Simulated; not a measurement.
## Data sheet: GaNi3C (DFT)

GaNi₃C:
```cif
data_CGaNi3
_chemical_formula_sum 'Ga1 C1 Ni3'
_space_group_name_H-M_alt 'P 1'
_space_group_IT_number 1
_cell_length_a 3.73345
_cell_length_b 3.73345
_cell_length_c 3.73345
_cell_angle_alpha 90.000
_cell_angle_beta 90.000
_cell_angle_gamma 90.000
loop_
_space_group_symop_operation_xyz
  'x, y, z'
loop_
_atom_site_label
_atom_site_type_symbol
_atom_site_fract_x
_atom_site_fract_y
_atom_site_fract_z
_atom_site_occupancy
Ga1 Ga 0.00000 0.00000 0.00000 1
C1 C 0.50000 0.50000 0.50000 1
Ni1 Ni 0.00000 0.50000 0.50000 1
Ni2 Ni 0.50000 0.50000 0.00000 1
Ni3 Ni 0.50000 0.00000 0.50000 1
```

Space group Pm-3m (No. 221), anti-perovskite; conventional cell a = b = c = 3.733 Å, α = β = γ = 90.00°.

Method: plane-wave PAW PBEsol. Structure relaxed to zero pressure with the same functional. Other levels are named where they apply.

Cell and energy:

- Volume per atom: 10.41 Å³
- Density: 8.23 g/cm³
- Formation energy from the elements (no fitted shifts): -0.13 eV/atom

Electronic structure:

- Electronic character: metallic (no gap)
- Density of states at the Fermi level: 0.45 states/eV per atom (mean over ±0.08 eV)
- Gap with spin–orbit coupling: none (metallic)

Magnetism:

* **Magnetic order**: non-magnetic (starting moments vanished)

Mechanics:

- Bulk modulus (Birch–Murnaghan fit): 222 GPa
- Pressure derivative B′: 4.6
- Elastic constants (relaxed ions, GPa): C11 = 398, C12 = 134, C44 = 46.2
- Mechanical stability: stable (all eigenvalues of C positive)
- Hill bulk and shear moduli: 222 and 71.4 GPa
- Young's modulus: 194 GPa
- Poisson's ratio: 0.35
- Debye temperature from the elastic constants: 452 K

Phonons:

* **Highest zone-centre frequency**: 646 cm⁻¹
* **Zone-centre stability**: no imaginary mode at Γ

A made-up cell: these elements were put on the sites of a structure type; the Crystallography Open Database copy checked does not list it. Whether it is the stable phase at ambient conditions was not checked. The cell was relaxed with PBEsol under the symmetry of its start. The workflow began spin-polarised and lost its moments. As this level gives no gap, shear constants depend on the k-mesh and smearing (Fermi–Dirac, 0.1 eV here). As this level gives no gap, phonon frequencies hold no LO–TO term and depend on the k-mesh and smearing (Fermi–Dirac, 0.1 eV here). The references are the lowest solids computed at this level, not always the standard phases. Scalar-relativistic: spin–orbit coupling is off unless named, which matters more the heavier the elements.

Potentials: the earlier of the program's two PAW sets. The files were generated under PBE; for other functionals the program regenerates the frozen cores, and for LDA and PBEsol the local potential too.
